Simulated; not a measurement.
Question: Each is relaxed and computed with plane-wave PAW r²SCAN. Which is the only one with a gap?
(A) TbP, rock salt
(B) NbP, I4_1md (Nb on 4a, P on 4a)
(C) CeP, rock salt
(D) PNO, I2_12_12_1 (P on 4c, N on 4a, O on 4b)

Answer: D, PNO, I2_12_12_1 (P on 4c, N on 4a, O on 4b). PNO: gap 5.81 eV (indirect); TbP: metal; NbP: metal; CeP: metal. Caveat: open 4f shells can settle in a state that is not the lowest. Spin orders computed, not proven ground states: TbP, rock salt ferromagnetic; CeP, rock salt ferromagnetic. Standing as an ambient phase not checked: PNO, I2_12_12_1 (P on 4c, N on 4a, O on 4b); TbP, rock salt; CeP, rock salt. All cells were relaxed under the symmetry of their starts (and spin orders); stability against distortions was not tested throughout. Rows with no word on spin ran without spin polarisation. No Hubbard U is applied. Scalar-relativistic: spin–orbit coupling is off unless named, which matters more the heavier the elements.

Potentials: the later of the program's two PAW sets.
